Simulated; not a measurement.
GaN:
Space group P6₂22 (No. 180); a = b = 3.125 Å, c = 7.359 Å, α = β = 90.00°, γ = 120.00°

```
atom  site  symmetry       x       y       z
----  ----  --------  ------  ------  ------
Ga      3d       222  0.5000  0.0000  0.5000
N       3c       222  0.5000  0.0000  0.0000
```

Relaxed at zero pressure with plane-wave PAW PBEsol.

Problem. The volume is raised by 6 % and shape and atoms relax at that volume. What pressure results, and how do the axes share the change?

Solution. -10.2 GPa; a 2.2 %, b 2.2 %, c 1.5 %; the energy rises by 21 meV/atom.

Problem. The gap sampled on the k-mesh is 1.47 eV before. And after?

Solution. 0.98 eV.

Problem. Give the new structure.

Solution. 
Space group P6₂22 (No. 180); a = b = 3.194 Å, c = 7.470 Å, α = β = 90.00°, γ = 120.00°

```tsv
atom	site	symmetry	x	y	z
Ga	3d	222	0.5000	0.0000	0.5000
N	3c	222	0.5000	0.0000	0.0000
```

The phase is kept; no other phase was compared at this pressure.

Space group P6_222. The start of the workflow was typed in or built on a structure type; neither database checked (COD, Materials Project) lists it. It is not the phase usual at ambient conditions (space group No. 186, 216). The cell was relaxed with PBEsol under the symmetry of its start; its stability against distortions is not shown here. Scalar-relativistic: spin–orbit coupling is off unless named, which matters more the heavier the elements.

Potentials: the later of the program's two PAW sets.
